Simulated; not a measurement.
Structures of Cu$_{2}$Rh: which is lowest?

Plane-wave DFT with scalar-relativistic PAW potentials, cutoff 420 eV, Γ-centred meshes chosen by cell and gap, Gaussian smearing with energies taken to zero width. Every cell was relaxed (cell and atoms) in a run of its own, within the symmetry of its start. Functional: PBE.

Relaxed structures (starts from databases or built by putting these elements on another compound's sites):
A. I4/mmm, 3 atoms in the computed cell, a = 2.657 Å, c = 10.867 Å; sites (symmetry × multiplicity) Cu 4mm × 4, Rh 4/mmm × 2; start: built
B. Fm-3m, 3 atoms in the computed cell, a = 5.736 Å; sites (symmetry × multiplicity) Cu -43m × 8, Rh m-3m × 4; start: built
C. P6/mmm, 3 atoms in the computed cell, a = 4.208 Å, c = 2.520 Å; sites (symmetry × multiplicity) Cu -6m2 × 2, Rh 6/mmm × 1; start: built

Problem. Rank them by energy. Could pressure change the order?

Solution.
```tsv
structure	group	E − E(lowest) (meV/atom)	V (Å³/atom)	gap on mesh (eV)
A	I4/mmm	0.0	12.78	0.00
C	P6/mmm	48	12.88	0.00
B	Fm-3m	510	15.72	0.00
```

A is lowest, 48 meV/atom under C. The lowest is also the densest of these, so pressure wouldn't bring one of the others in at first order. Other structures may lie lower than all of these, and vibrations aren't counted.

Run times: 3 timed runs behind this (PBE cell relaxation; inputs of 3 atoms) took 5.8 s to 13 min of wall time each, on one thread of Intel Xeon Platinum 8259CL (Skylake/Cascade Lake), where recorded. Launch command of the longest: `dft run input.yaml --threads 1 --pin off --max-ram 2560MiB --backend cpu --events-out ev --progress --plain --runs-dir out`. Some hosts were shared, and the program was a development build.
